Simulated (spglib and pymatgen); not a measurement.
## TiCo structure problem

Space group Pm-3m (No. 221); a = 2.9861 Å, b = 2.9861 Å, c = 2.9861 Å, α = 90.00°, β = 90.00°, γ = 90.00°

```
atom  site  symmetry       x       y       z
----  ----  --------  ------  ------  ------
Ti      1a      m-3m  0.0000  0.0000  0.0000
Co      1b      m-3m  0.5000  0.5000  0.5000
```

Compute the powder pattern for Cu Kα radiation (λ = 1.54184 Å).

Simulated powder pattern, Cu Kα, λ = 1.54184 Å (kinematic, ideal powder, no thermal factors, no anomalous dispersion; the 30 strongest lines at most, above 1 %, up to 2θ = 90°):

| 2θ (°) | d (Å) | I/Imax (%) | hkl |
|---|---|---|---|
| 29.92 | 2.986 | 2.4 | (100) |
| 42.83 | 2.111 | 100 | (110) |
| 62.17 | 1.493 | 15 | (200) |
| 78.45 | 1.219 | 28 | (211) |

Structure: Materials Project mp-823, relaxed with DFT. By spglib and pymatgen, symprec 0.01 Å.
